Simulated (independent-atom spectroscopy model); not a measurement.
**X-ray reflectivity of Ru / SiO₂**

Simulated: specular X-ray reflectivity by Parratt recursion with Névot-Croce roughness and Henke factors; no beam divergence or background; θ is the grazing angle of incidence, not 2θ. Photon energy 6930.3 eV; layers from the top.

```
layer  density (g/cm³)  thickness (nm)  roughness of its top (nm)
   Ru            11.94              36                       0.68
 SiO₂              2.2       substrate                       0.48
```

(θ (°), log₁₀ R): (0.080, -0.01), (0.110, -0.02), (0.140, -0.02), (0.170, -0.03), (0.200, -0.03), (0.230, -0.04), (0.260, -0.05), (0.290, -0.05), (0.320, -0.06), (0.350, -0.07), (0.380, -0.08), (0.410, -0.10), (0.440, -0.12), (0.470, -0.15), (0.500, -0.19), (0.530, -0.29), (0.560, -0.53), (0.590, -0.74), (0.620, -1.04), (0.650, -1.02), (0.680, -1.40), (0.710, -1.45), (0.740, -1.35), (0.770, -1.75), (0.800, -1.95), (0.830, -1.65), (0.860, -1.80), (0.890, -2.42), (0.920, -2.16), (0.950, -1.93), (0.980, -2.18), (1.010, -2.90), (1.040, -2.44), (1.070, -2.20), (1.100, -2.45), (1.130, -3.27), (1.160, -2.81), (1.190, -2.47), (1.220, -2.63), (1.250, -3.39), (1.280, -3.30), (1.310, -2.77), (1.340, -2.79), (1.370, -3.34), (1.400, -4.04), (1.430, -3.13), (1.460, -2.98), (1.490, -3.30), (1.520, -4.59), (1.550, -3.63)

The reflectivity stays below one half from 0.56° on. Away from its ends the grid shows 8 minima deeper than 0.02 in log₁₀ R, and log₁₀ R is -3.6 at 1.55°.
